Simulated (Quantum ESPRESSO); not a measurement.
**Be(HO)2: field gradients at the nuclei**

```
BeH2O2
1.0
    4.46524     0.00000     0.00000
    0.00000     4.61134     0.00000
    0.00000     0.00000     6.95853
Be H O
4 8 8
Direct
  0.95867   0.19316   0.87297
  0.54133   0.80684   0.37297
  0.45867   0.30684   0.12703
  0.04133   0.69316   0.62703
  0.72572   0.59438   0.92263
  0.77428   0.40562   0.42263
  0.22572   0.90562   0.07737
  0.27428   0.09438   0.57737
  0.64056   0.91261   0.71423
  0.85944   0.08739   0.21423
  0.14056   0.58739   0.28577
  0.35944   0.41261   0.78577
  0.82501   0.60952   0.44512
  0.67499   0.39048   0.94512
  0.32501   0.89048   0.55488
  0.17499   0.10952   0.05488
  0.83962   0.89729   0.77340
  0.66038   0.10271   0.27340
  0.33962   0.60271   0.22660
  0.16038   0.39729   0.72660
```
Geometry: a computed entry of the Materials Project; it was not checked against measured cells. It is Be(HO)2 in P2₁2₁2₁; whether this form has been observed was not checked. Stability against distortions was not tested. Forces on the atoms reach 0.31 eV/Å at this level.

Computed: field gradients by the PAW reconstruction of the field gradient on a scalar-relativistic PBE ground state (a modified build of Quantum ESPRESSO, JTH datasets), 30 Ha, k-mesh 5×5×4 through Γ.

```tsv
site	site symmetry	Vzz (10²¹ V/m²)	η_Q	∣C_Q∣ (MHz)
Be (atoms 1, 2, 3, 4)	1	under 0.2	–	under 0.25 (⁹Be)
H1 (atoms 5, 6, 7, 8)	1	3.55	0.05	0.25 (²H)
H2 (atoms 9, 10, 11, 12)	1	3.46	0.05	0.24 (²H)
O1 (atoms 13, 14, 15, 16)	1	9.86	0.49	6.11 (¹⁷O)
O2 (atoms 17, 18, 19, 20)	1	9.63	0.49	5.96 (¹⁷O)
```

Quadrupole moments taken as inputs (sizes, barn, from the tables of PySCF and pymatgen): ⁹Be 0.0529, ²H 0.00286, ¹⁷O 0.0256.

Convention: |Vzz| is the largest principal value, η_Q = (Vxx − Vyy)/Vzz, |C_Q| = |eQVzz/h|. Cores are frozen. Against all-electron runs on small test molecules, this scheme's |Vzz| missed by −3 to +1 % on H, −2 to +6 % on O.
